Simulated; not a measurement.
YN (rock salt, Fm-3m) at seven volumes, PBE (plane waves, PAW), scaled uniformly. One row is withheld.

| V (Å³/atom) | P (GPa) |
|---|---|
| 13.432 | 18.34 |
| 13.875 | 11.24 |
| 14.317 | ? |
| 14.760 | 0.00 |
| 15.203 | -4.43 |
| 15.646 | -8.21 |
| 16.089 | -11.44 |

Task: Fit the shown pressures and predict the withheld one.

Result: P = (3/2)B₀(x^(7/2) − x^(5/2))[1 + (3/4)(B′ − 4)(x − 1)] with x = (V₀/V)^(2/3). Least squares on the six rows gives V₀ = 14.760 Å³/atom, B₀ = 159 GPa, B′ = 4.24. At V = 14.317, x = 1.0205 and P = 5.17 GPa. The run itself gave 5.18 GPa.

The cell was relaxed with PBE under the symmetry of its start. The run is not spin-polarised.

Potentials: the later of the program's two PAW sets.
